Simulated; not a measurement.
NbGe$_{2}$P$_{4}$:
```xyz
7
Lattice="3.6202 0.0000 0.0000 -1.8101 3.1352 0.0000 0.0000 0.0000 46.0000" Properties=species:S:1:pos:R:3 pbc="T T F"
P      0.0000     2.0901    18.1677
Ge     1.8101     1.0451    19.2293
P      1.8101     1.0451    21.5632
Nb     0.0000     0.0000    23.0000
P      1.8101     1.0451    24.4368
Ge     1.8101     1.0451    26.7707
P      0.0000     2.0901    27.8323
```
Free-standing layer in the xy plane with vacuum along z and no interaction between images.

Relaxed with PBE. Special points in fractions of this cell's reciprocal vectors: Γ (0.000, 0.000, 0.000); M (0.500, 0.000, 0.000); K (0.333, 0.333, 0.000).

Q: List the band energies nearest the Fermi level at these points for the unnamed program at the PBE with spin–orbit coupling level (PAW).

A: In eV from the Fermi level; about four levels below and three above (degenerate sets whole), none deeper than 8.9 eV; points with the same levels are listed once.

```json
[
 {"k": "Γ", "below": "-0.59 -0.59 -0.51 -0.51", "above": "0.47 0.47 2.16 2.16"},
 {"k": "M", "below": "-0.54 -0.54 -0.30 -0.30", "above": "1.49 1.49 1.67 1.67"},
 {"k": "K", "below": "-1.44 -1.44 -1.42 -1.39", "above": "0.64 0.75 1.36 1.36"}
]
```

Space group P-6m2 (MA2Z4 (prismatic core, outer Z over the empty site)-type). The layer was typed in or built on a layer type; whether it exists free-standing was not checked. Symmetry was held in the PBE relaxation; its stability against distortions is not shown here. The workflow began spin-polarised and lost its moments. The cell computed holds one magnetic atom, so no antiferromagnetic order was within reach.

Potentials: the later of the program's two PAW sets.
